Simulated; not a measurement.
Collinear states of Mn₃HgN

The calculation used DFT r2SCAN, scalar-relativistic, plane waves, PAW.

```
CELL_PARAMETERS angstrom
4.04462 0.00000 0.00000
0.00000 4.04462 0.00000
0.00000 0.00000 4.04462
ATOMIC_POSITIONS crystal
Mn 0.50000 0.00000 0.00000
Mn 0.00000 0.50000 0.00000
Mn 0.00000 0.00000 0.50000
Hg 0.50000 0.50000 0.50000
N 0.00000 0.00000 0.00000
```

| Property | Result |
| --- | --- |
| plane-wave cutoff | 500 eV |
| Γ-centred k-mesh | 10×10×10 |
| occupation rule | Gaussian smearing, 0.1 eV |
| list of starting moments (μB, in atom order) | 4 4 4 0 0 |
| check for lower electronic states after the SCF | off |

Signs run over the atoms with starting moments. r2SCAN tends to overstate moments in metals, so a weak moment here may be absent in the real material. Site moments are spin moments in atom-centred spheres that scale with the neighbour distance. The states are those that the runs reached from these starts; a lower one can exist.

Starts tried: no spin; ferromagnetic; ferrimagnetic in the cell, signs ++-. Which state comes out lowest, and what are the moments?

The lowest state is ferrimagnetic, reached from the start “ferrimagnetic in the cell, signs ++-”, with site moments (μB) Mn +3.29 (×2), Mn -3.35.

| start | ends | energy above lowest (meV/atom) | site moments (μB) | gap on mesh (eV) | P (GPa) |
| --- | --- | --- | --- | --- | --- |
| no spin | non-magnetic | 931 | none over 0.05 | metal | -28.7 |
| ferromagnetic | ferromagnetic | 9.73 | Mn +3.25 (×3), Hg -0.07, N -0.05 | metal | 2.3 |
| ferrimagnetic in the cell, signs ++- | ferrimagnetic | 0.00 | Mn +3.29 (×2), Mn -3.35 | metal | 5.1 |

Cost: 3 runs of about 3.7 core-minutes in all, on Arm Neoverse V2 (shared hosts).